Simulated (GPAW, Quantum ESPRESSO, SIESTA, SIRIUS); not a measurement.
## TiSe: programs and potentials compared

```
CELL_PARAMETERS angstrom
3.55900 0.00000 0.00000
-1.77950 3.08218 0.00000
0.00000 0.00000 6.22000
ATOMIC_POSITIONS crystal
Se 0.66667 0.33333 0.75000
Se 0.33333 0.66667 0.25000
Ti 0.00000 0.00000 0.50000
Ti 0.00000 0.00000 0.00000
```

Alike in all runs: task single point; functional PBEsol; k mesh 9 × 9 × 5; occupations fermi-dirac, width 0.05 eV; no spin polarisation; no spin-orbit coupling. Pressure is positive in compression and, in plane waves, holds the error of the finite cutoff.

```csv
program and potentials,plane-wave cutoff (eV),notes,pressure (GPa)
"SIESTA, files PseudoDojo sr-pbesol-0.4.1-standard, DZP (energy shift 0.003 Ry; two zetas on semicore shells)",-,atomic basis; 14 valence electrons an atom on average,2.20
"Quantum ESPRESSO, GBRV 1.5 PBEsol",612,9 valence electrons an atom on average,-0.66
"GPAW, PAW data sets generated for this functional",600,9 valence electrons an atom on average,-0.62
"SIRIUS, PseudoDojo 0.4.1 PBEsol standard (scalar relativistic)",1177,14 valence electrons an atom on average,-0.71
```

The pressure spans -0.71 (SIRIUS, PseudoDojo 0.4.1 PBEsol standard (scalar relativistic)) to 2.20 GPa (SIESTA, files PseudoDojo sr-pbesol-0.4.1-standard, DZP (energy shift 0.003 Ry; two zetas on semicore shells)). The pressure on the cell as given of SIESTA, files PseudoDojo sr-pbesol-0.4.1-standard, DZP (energy shift 0.003 Ry; two zetas on semicore shells) lies far from the others; the cause wasn't traced. Rows in atomic bases carry the error of their basis and grid, which can be large.

Differences between rows come from potentials, basis sets and numerical settings, since the functional is the same but for its coding. Runs on potential files found faulty are left out.

Wall-clock with 4 atoms in the input: PBEsol single point in Quantum ESPRESSO, 31 s on 2 MPI ranks, on Arm Neoverse V1 or Arm Neoverse V2. The hosts were shared with other jobs. The version of Quantum ESPRESSO was 7.5.
